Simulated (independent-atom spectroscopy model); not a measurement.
Simulated without chemical shifts from Dirac-Slater cross sections, dipole angular factors and TPP-2M paths; analyser transmission is flat. The TPP-2M gap parameter is set to 0, which shortens the paths if the solid is an insulator. At this photon energy non-dipole terms are ignored and TPP-2M is extrapolated. Listed are full shells bound by more than 14 eV, with kinetic energy above 150 eV and area above 1 % of the strongest (a doublet is listed only if both partners pass the cuts on binding and kinetic energy, and then whole if its stronger partner passes 1 %); Auger lines and the 2s levels of N, O and F are left out, and shallow levels are bands in real solids. Conditions: photon energy 9251.7 eV, 90° between source and analyser; density 3.325 g/cm³.

Problem. Every element of the compound shows at least one peak. Which elements are present, and in what ratio?

| binding energy (eV) | relative intensity |
| --- | --- |
| 74.1 | 2.4 |
| 230.9 | 7.3 |
| 574.1 | 4.2 |
| 583.8 | 2.2 |
| 696.0 | 16.1 |
| 1303.0 | 3.9 |
| 2472.0 | 85.0 |
| 5989.0 | 100.0 |

In this model the signal per atom, relative to the largest, is 1.00 for the peak at 5989.0, 0.425 for the peak at 2472.0, 0.156 for the peak at 1303.0.

Solution. MgCr₄S₈. Assignments: 74.1 Cr 3s, 230.9 S 2s, 574.1 Cr 2p3/2, 583.8 Cr 2p1/2, 696.0 Cr 2s, 1303.0 Mg 1s, 2472.0 S 1s, 5989.0 Cr 1s. Intensity over signal per atom gives Cr 100.0/1.00 ≈ 100, S 85.0/0.425 ≈ 200, Mg 3.9/0.156 ≈ 25, in the ratio 4 : 8 : 1.
